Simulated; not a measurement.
Input:

Input:
```yaml
crystal:
  lattice:
    - [3.2119539972, 0.0, 0.0]
    - [0.0, 3.2119539972, 0.0]
    - [0.0, 0.0, 3.2119539972]
  atoms:
    - { symbol: Sc, position: [0.5, 0.5, 0.5] }
    - { symbol: Ir, position: [0.0, 0.0, 0.0] }
kpoints:
  mp_grid: { grid: [13, 13, 13] }
  band_path:
    path:
      - [[0.0, 0.0, 0.0], [0.0, 0.5, 0.0], [0.5, 0.5, 0.0], [0.0, 0.0, 0.0], [0.5, 0.5, 0.5], [0.0, 0.5, 0.0]]  # Γ-X-M-Γ-R-X
      - [[0.5, 0.5, 0.5], [0.5, 0.5, 0.0]]  # R-M
    npoints: 18
hamiltonian:
  xc: r2scan
  pseudopotentials: { kind: paw }
scf:
  n_extra_bands: 8
  convergence: { dr2_threshold: 0.0000000001 }
  occupations: { method: gaussian, width: 0.1 }
checkpoint: { write: metal.run }
output:
  forces: true
  stress: true
  eigenvalues: true
  cutoff_correction: 700 eV
  dos:
    e_range: [-15.0, 12.0]
    de: 0.05
    nscf_kmesh: { grid: [19, 19, 19] }
    projected: { site_lists: { cell: [Ir, Sc] } }
```

Output (shortened):

```
Pseudopotential: Sc, paw, valence charge 11
Pseudopotential: Ir, paw, valence charge 17
Functional definition: r2SCAN
Crystal: 2 atoms, lattice volume = 33.137 Å³
Basis set: ecut = 500 eV, 847 PW (Γ), exchange–correlation on 96×96×96 points (64 copies of the dense FFT grid, shifted against one another)
Bands: 22, of which v1, the nominal top of the filled ones, is band 14 counted from 1 (13 counted from 0)
Symmetry: 48 space group operations
Space group: Pm-3m (ITA 221), of the structure as read, at distance tolerance 3.2e-5 Å
k-points: 84 of 2197
SCF iter   1: F=—  HF=-14091.550230 eV  |F-HF|=—  |Δ(HF+E_count)|=         —  Δρ=1.77e-2  dr2=1.65e-1  dr2_τ=6.05e-2  ethr=1.77e-3  ⟨swp⟩=4.7  Hψ=7275  notcnv=0  defer=13
preconditioner: auto → none
SCF iter   2: F=—  HF=-14091.585277 eV  |F-HF|=—  |Δ(HF+E_count)|=   3.50e-2  Δρ=6.08e-3  dr2=6.36e-3  dr2_τ=8.65e-3  ethr=5.88e-4  ⟨swp⟩=2.0  Hψ=3016  notcnv=0  defer=172
SCF iter   3: F=—  HF=-14091.586677 eV  |F-HF|=—  |Δ(HF+E_count)|=   1.40e-3  Δρ=2.58e-3  dr2=6.67e-4  dr2_τ=2.24e-4  ethr=2.27e-5  ⟨swp⟩=2.7  Hψ=2674  notcnv=0  defer=172
SCF iter   4: F=—  HF=-14091.587215 eV  |F-HF|=—  |Δ(HF+E_count)|=   5.38e-4  Δρ=1.29e-3  dr2=4.19e-4  dr2_τ=6.24e-5  ethr=2.38e-6  ⟨swp⟩=2.5  Hψ=2439  notcnv=0  defer=172
SCF iter   5: F=—  HF=-14091.587245 eV  |F-HF|=—  |Δ(HF+E_count)|=   3.07e-5  Δρ=2.33e-4  dr2=8.85e-6  dr2_τ=1.52e-6  ethr=1.50e-6  ⟨swp⟩=2.6  Hψ=2516  notcnv=0  defer=172
SCF iter   6: F=—  HF=-14091.587251 eV  |F-HF|=—  |Δ(HF+E_count)|=   5.86e-6  Δρ=1.92e-5  dr2=1.89e-7  dr2_τ=1.69e-8  ethr=3.16e-8  ⟨swp⟩=2.2  Hψ=2299  notcnv=0  defer=172
SCF iter   7: F=—  HF=-14091.587251 eV  |F-HF|=—  |Δ(HF+E_count)|=   2.71e-7  Δρ=2.08e-6  dr2=4.68e-10  dr2_τ=2.17e-10  ethr=6.76e-10  ⟨swp⟩=1.3  Hψ=1747  notcnv=0  defer=172
SCF iter   8: F=-14091.587251 eV  HF=-14091.587251 eV  |F-HF|=7.28e-11  |Δ(HF+E_count)|=   1.91e-9  Δρ=3.91e-7  dr2=2.30e-11  dr2_τ=6.56e-12  ethr=1.00e-12  ⟨swp⟩=8.8  Hψ=7607  notcnv=0
SCF 1 converged in 8 iterations: F = -14091.587251 eV  dr2 = 2.30e-11
NSCF: frozen V_eff on 110 k-points
NSCF: frozen V_eff on 220 k-points
SCF converged after 8 iterations
Free energy (F): -14091.587251 eV
Harris-Foulkes:  -14091.587251 eV  (|F-HF|=7.28e-11)
Internal energy: -14091.585981 eV  (E = F + TS)
E sigma→0 (E₀):  -14091.586616 eV
Entropy (-TS):   -0.001269 eV (-0.635 meV/atom)
Estimated correction to a cutoff of 700 eV: -0.005778 eV
Fermi energy:    17.980947 eV
--- Per-component energies (eV) ---
  E_band       = -304.819040
  E_kinetic    = 886.914371
  E_local      = -2026.053791  (includes V_loc(G=0)·N_el)
  E_nonlocal   = 155.133400
  E_hartree    = 743.875555
  E_xc         = -357.366708
  E_vxc        = -477.890726  (∫ρ·V_xc dr)
  E_paw        = -10213.630896  (= ΣΔE_a)
  E_vpaw       = -361.075340  (= ΣTr[D̂ρ^β])
  E_aug_tail   = -0.000020  (compensation charges beyond the density's cutoff)
  E_vtau       = 30.402079  (kinetic-family band-sum trace: ∫τ·v_τ [+ j·A + Jᵃ·Aᵃ] dr)
  E_ewald      = -3279.902507
  E_core_change = -0.555385  (= ΣΔE_core)
  E_smearing   = -0.001269  (= −TS)
  E_closure    =  0.000000  (closes the sum)
  Σ components = -14091.587251   (vs F -14091.587251, Δ=0.00e0)
  [band-id]    e_kinetic+e_local+e_nonlocal+2·e_hartree+e_vxc+e_vpaw+e_augmentation_tail+e_vtau = -304.818916   (vs E_band -304.819040, Δ=1.24e-4)
--- Forces (eV/Å), atoms counted from 1 ---
  atom   1  Sc     0.00000000     0.00000000     0.00000000
  atom   2  Ir     0.00000000     0.00000000     0.00000000
  max |Σ_I F_I| component: 0.0 eV/Å
--- Stress (GPa, compression-positive) ---
        0.055931       0.000000       0.000000
        0.000000       0.055931       0.000000
        0.000000       0.000000       0.055931
  P = ⅓ Tr σ = 0.0559 GPa (0.559 kbar)
--- Band table (eV; the first three rows and the last of 84) ---
  k-point 0: bands = ["-76.1211", "-33.4310", "-32.3716", "-32.3716", "-32.3716", "-10.9682", "-10.9682", "-10.9682", "9.6020", "12.8605", "12.8605", "15.9665", "15.9665", "15.9665", "20.4738", "20.4738", "22.4919", "22.4919", "22.4919", "26.4651", "26.4651", "26.4651"]
  k-point 1: bands = ["-76.1210", "-33.4324", "-32.3726", "-32.3711", "-32.3711", "-10.9860", "-10.9677", "-10.9677", "9.7241", "12.9093", "12.9447", "15.9348", "15.9348", "15.9947", "20.3600", "20.5041", "22.2009", "22.2009", "22.4358", "26.0156", "26.9040", "26.9040"]
  k-point 2: bands = ["-76.1206", "-33.4366", "-32.3753", "-32.3700", "-32.3700", "-11.0350", "-10.9662", "-10.9662", "10.0784", "13.0509", "13.1860", "15.8490", "15.8490", "16.0751", "20.0421", "20.5596", "21.5798", "21.5798", "22.2788", "24.9686", "27.9649", "27.9649"]
  k-point 83: bands = ["-76.1146", "-33.3544", "-32.4316", "-32.4315", "-32.4315", "-11.1928", "-11.1928", "-11.1917", "13.9931", "14.0485", "14.0485", "16.6786", "16.6786", "16.6791", "18.0368", "18.0368", "22.5570", "22.5570", "22.8864", "27.3127", "27.8345", "27.8345"]
```

Cost: very roughly 23 core-seconds on shared cores.

The first step of the workflow began from a Materials Project structure, measured or hypothetical; the Crystallography Open Database files this formula in space group No. 221, but the cells were not matched. Its standing as an ambient phase is unchecked. Symmetry was held in the r²SCAN relaxation; its stability against distortions is not shown here. The run is not spin-polarised. Scalar-relativistic: spin–orbit coupling is off unless named, which matters more the heavier the elements.

Potentials: the later of the program's two PAW sets.

The program is a plane-wave DFT code.
